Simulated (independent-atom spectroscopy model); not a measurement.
X-ray reflectivity of Cu / Si / GaP / Pt / SiC

Model calculation of the specular X-ray reflectivity by Parratt recursion with Névot-Croce roughness and Henke factors; no beam divergence or background; θ is the grazing angle of incidence, not 2θ. Photon energy 8047.8 eV; layers from the top.

| layer | density (g/cm³) | thickness (nm) | roughness of its top (nm) |
| --- | --- | --- | --- |
| Cu | 8.52 | 5.99 | 0.76 |
| Si | 2.27 | 36.7 | 0.13 |
| GaP | 3.78 | 29.4 | 0.42 |
| Pt | 21.31 | 6.76 | 0.64 |
| SiC | 3.21 | substrate | 0.94 |

| θ (°) | log₁₀ R |
| --- | --- |
| 0.06 | 0.00 |
| 0.07 | 0.00 |
| 0.08 | 0.00 |
| 0.09 | -0.01 |
| 0.1 | -0.01 |
| 0.11 | -0.01 |
| 0.12 | -0.01 |
| 0.13 | -0.01 |
| 0.14 | -0.01 |
| 0.15 | -0.01 |
| 0.16 | -0.01 |
| 0.17 | -0.01 |
| 0.18 | -0.01 |
| 0.19 | -0.01 |
| 0.2 | -0.02 |
| 0.21 | -0.02 |
| 0.22 | -0.02 |
| 0.23 | -0.05 |
| 0.24 | -0.10 |
| 0.25 | -0.04 |
| 0.26 | -0.05 |
| 0.27 | -0.24 |
| 0.28 | -0.13 |
| 0.29 | -0.08 |
| 0.3 | -0.39 |
| 0.31 | -0.12 |
| 0.32 | -0.07 |
| 0.33 | -0.12 |
| 0.34 | -0.87 |
| 0.35 | -0.20 |
| 0.36 | -0.09 |
| 0.37 | -0.12 |
| 0.38 | -0.40 |
| 0.39 | -0.54 |
| 0.4 | -0.13 |
| 0.41 | -0.11 |
| 0.42 | -0.18 |
| 0.43 | -0.66 |
| 0.44 | -0.45 |
| 0.45 | -0.17 |
| 0.46 | -0.15 |
| 0.47 | -0.23 |
| 0.48 | -0.67 |
| 0.49 | -0.60 |
| 0.5 | -0.25 |
| 0.51 | -0.20 |
| 0.52 | -0.28 |
| 0.53 | -0.59 |
| 0.54 | -0.73 |
| 0.55 | -0.38 |
| 0.56 | -0.29 |
| 0.57 | -0.34 |
| 0.58 | -0.57 |
| 0.59 | -0.94 |
| 0.6 | -0.67 |
| 0.61 | -0.47 |
| 0.62 | -0.48 |
| 0.63 | -0.64 |
| 0.64 | -0.97 |
| 0.65 | -0.97 |

The reflectivity stays below one half from 0.57° on. Away from its ends the grid shows 9 minima deeper than 0.02 in log₁₀ R, and log₁₀ R is -1.0 at 0.65°.
